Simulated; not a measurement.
A starting guess for Bi:

```
CELL_PARAMETERS angstrom
      3.28378     0.00000     0.00000
      0.00000     3.28378     0.00000
      0.00000     0.00000     3.28378
ATOMIC_POSITIONS crystal
  Bi 0.00000 0.00000 0.00000
```

What pressure does plane-wave PAW PBEsol find here?

-2.6 GPa.

Cell and atoms are relaxed under the start's symmetry. What changes?

The volume shrinks by 5.6 % and the energy changes by -17 meV/atom; space group Pm-3m. Structure at the end of this first relaxation, on a coarse k-mesh:
```
CELL_PARAMETERS angstrom
      3.22174     0.00000     0.00000
      0.00000     3.22174     0.00000
      0.00000     0.00000     3.22174
ATOMIC_POSITIONS crystal
  Bi 0.00000 0.00000 0.00000
```

The start of the workflow was typed in or built on a structure type; neither database checked (COD, Materials Project) lists it. It is not the phase usual at ambient conditions (space group No. 166). The cell was relaxed with PBEsol under the symmetry of its start; its stability against distortions is not shown here. Spin–orbit coupling is left out wherever it is not named.

Potentials: the earlier of the program's two PAW sets. The files were generated under PBE; for other functionals the program regenerates the frozen cores, and for LDA and PBEsol the local potential too.
